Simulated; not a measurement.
C in space group R-3m (No. 166; C on 6c, C on 6c) is relaxed with r²SCAN+D4 (plane waves, PAW). What lattice parameters of the conventional cell result?

a = 2.453 Å, c = 20.903 Å.

Give the free coordinates with the occupied sites.

In one choice of origin and axes:

```csv
atom,site,symmetry,x,y,z
C,6c,3m,0.0000,0.0000,0.0810
C,6c,3m,0.0000,0.0000,0.2523
```

Is it a metal or does it have a gap at this level?

No gap at this level.

The first step of the workflow began from a Materials Project structure, measured or hypothetical; the Crystallography Open Database files this formula in space group No. 166, but the cells were not matched. It is not the phase usual at ambient conditions (space group No. 194, 227). The cell was relaxed with r²SCAN+D4 under the symmetry of its start; whether a distortion lowers the energy is not shown.

Potentials: the later of the program's two PAW sets.
